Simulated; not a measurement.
Y2SO2:
```yaml
crystal:
  lattice:
    - [3.80512, 0.00000, 0.00000]
    - [-1.90256, 3.29533, 0.00000]
    - [0.00000, 0.00000, 6.62022]
  atoms:
    - { symbol: Y, position: [0.66667, 0.33333, 0.71730] }
    - { symbol: Y, position: [0.33333, 0.66667, 0.28270] }
    - { symbol: S, position: [0.00000, 0.00000, 0.00000] }
    - { symbol: O, position: [0.33333, 0.66667, 0.62972] }
    - { symbol: O, position: [0.66667, 0.33333, 0.37028] }
```

Relaxed with PBE. Special points in fractions of this cell's reciprocal vectors: Γ (0.000, 0.000, 0.000); M (0.500, 0.000, 0.000); K (0.333, 0.333, 0.000); A (0.000, 0.000, 0.500); L (0.500, 0.000, 0.500); H (0.333, 0.333, 0.500).

Question: List the band energies nearest the valence-band maximum at these points for PBE (plane waves, PAW).

Answer: In eV from the valence-band maximum; about four levels below and three above (degenerate sets whole), none deeper than 8.9 eV; points with the same levels are listed once.

```csv
k,below,above
Γ,-2.88 -2.88 -0.33 -0.07 -0.07,3.28 4.31 4.31
M,-1.73 -1.58 -1.07 -0.95,3.45 5.15 5.56
K,-2.03 -1.60 -1.60 -1.25,3.00 5.23 6.01
A,-1.66 -1.53 0.00 0.00,3.83 4.76 4.76
L,-1.60 -1.58 -1.00 -0.95,4.26 4.33 5.18
H,-2.00 -1.36 -1.15 -1.15,3.68 4.14 5.48 5.48
```

Space group P-3m1. The workflow started from a Materials Project entry (that database holds measured and hypothetical structures alike); the Crystallography Open Database copy checked does not list it. Whether it is the stable phase at ambient conditions was not checked. The PBE relaxation kept the symmetry of its start; whether a distortion lowers the energy is not shown. The run is not spin-polarised. Scalar-relativistic: spin–orbit coupling is off unless named, which matters more the heavier the elements.

Potentials: the later of the program's two PAW sets.
